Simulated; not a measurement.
Pt$_{3}$W (Cu3Au type), relaxed with r²SCAN (plane waves, PAW): a = b = c = 3.941 Å, α = β = γ = 90.00°.

- ΔH_f (eV/atom) = -0.02
- B₀ by P(V) fit (GPa) = 296

Task: The same phase is relaxed and computed with PBE in the same code. What are the cell and these values now?

Result: a = 3.9688 Å, b = 3.9688 Å, c = 3.9688 Å, α = 90.00°, β = 90.00°, γ = 90.00°.

- ΔH_f (eV/atom) = -0.04
- B₀ by P(V) fit (GPa) = 273

Constructed cells (a structure type filled with these elements, in neither database checked): Pt3W, Cu3Au type. All cells were relaxed under the symmetry of their starts (and spin orders); stability against distortions was not tested throughout. Named crystals with no word on spin ran without spin polarisation. Scalar-relativistic: spin–orbit coupling is off unless named, which matters more the heavier the elements.

Potentials: the earlier of the program's two PAW sets. The files were generated under PBE; for other functionals the program regenerates the frozen cores, and for LDA and PBEsol the local potential too.

The program is a plane-wave DFT code.

Formation energies count from the lowest solids of the elements computed at the same level, not from gases.
